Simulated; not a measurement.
hypothetical ZrPbO3 (space group R3c)

```
ZrPbO3
1.0
    2.92144     1.68669     4.80943
   -2.92144     1.68669     4.80943
    0.00000    -3.37338     4.80943
Pb Zr O
2 2 6
Cartesian
  0.00000   0.00000  10.31491
  0.00000   0.00000   3.10077
  0.00000   0.00000  14.21222
  0.00000   0.00000   6.99808
  1.54151  -0.55078   8.41542
 -1.24774  -1.05960   8.41542
 -0.29377   1.61038   8.41542
  0.29377  -1.76301   6.01070
 -1.67369   0.62709   6.01070
  1.37992   1.13592   6.01070
```

The slice is a (1 -1 0 2) plane (indices of the conventional cell) through the point (0.985, 0.985, 0.985) (fractional), spanned by u = [1 0 -1] and v = [010] in vectors of this cell: u (5.84 Å) and v (5.87 Å, at 90° to u). It covers one period; positions are fractions (u, v).

Calculation: PBEsol (plane waves to 420 eV, PAW, scalar-relativistic). k mesh 7×7×7. These are valence fields of a PAW run, semicore shells included where kept as valence: close to a nucleus they are smooth pseudo fields. Spin-orbit coupling is left out, though Pb is heavy. ZrPbO3 is run without spin polarisation. ZrPbO3 was placed on the given prototype; in this space group it isn't among the measured cells at hand, so it is a hypothetical phase, unless it forms under other conditions; the measured ambient cells at hand have space group No. 55. ZrPbO3 was relaxed with its symmetry unable to fall.

**Question.** Predict the map of the valence electron density on the slice.

**Answer.** 
```
|%%%#*=-::..    .::-=====*#%%|
|%%%#+==--:..  .:-=++**++*#%%|
|%##*+++==-::...:=+*###**+*##|
|**+++***+=-:..:-=*%@@@%*+++*|
|===+*####*=-:::-+#%@@@%#+===|
|:-=+*%%%%*+=:::-+#%@@@%#+=-:|
|::=+*%@@%#+=-::-+*%@@@%*+-::|
|.:-+*#%%%#+=----=+##%#*+=:..|
|.:-=+*###*+======++***+=-:. |
| .:-=+**++=++***++====--:.  |
|  .:-=====+*##%##*+=--::.   |
|   .::---=+#%%%%%#+=::..    |
|    ..::-=*%%%%%%%*=-::..   |
|     ..:-=*%%%%%%%*=---::.. |
|    ..::-=*#%%%%%#*=====-::.|
|.  ..:--==+#%%%%%#*++**++=-:|
|...::-==+++*##%##*+**###*+=:|
|:..:-=+***+++***+++*%@@@%*=-|
|:::-=*####*+======+#%@@@%#+-|
|:::=+*%%%%*+=-::-=+#%@@@%#+-|
|::-=+#%@@%*+=::::-+*%@@@%*+-|
|---=+#%%%#*+-:...:=+*#%##+=-|
|====+*###*+=-:. .:-=+***++==|
|**++=++**+=-:.   .:--====++*|
|%##*+=====-:.     .::--=+*##|
|%%%#+=---::.       ..::=+#%%|
|%%%%*=-::..       ..::-=*%%%|
|%%%%*=-:..      ..::---=*%%%|
```
Scale: ten equal steps from -1.44 (start of ' ') to 0.87 (end of '@'), in the order ' .:-=+*#%@'. Values: log₁₀ of the valence density in e/Å³. The map has 28 points along u (one character each, u = 0 at the left) and 28 along v (v = 0 in the bottom row). The scale is logarithmic, as a density can span decades between atoms and voids.
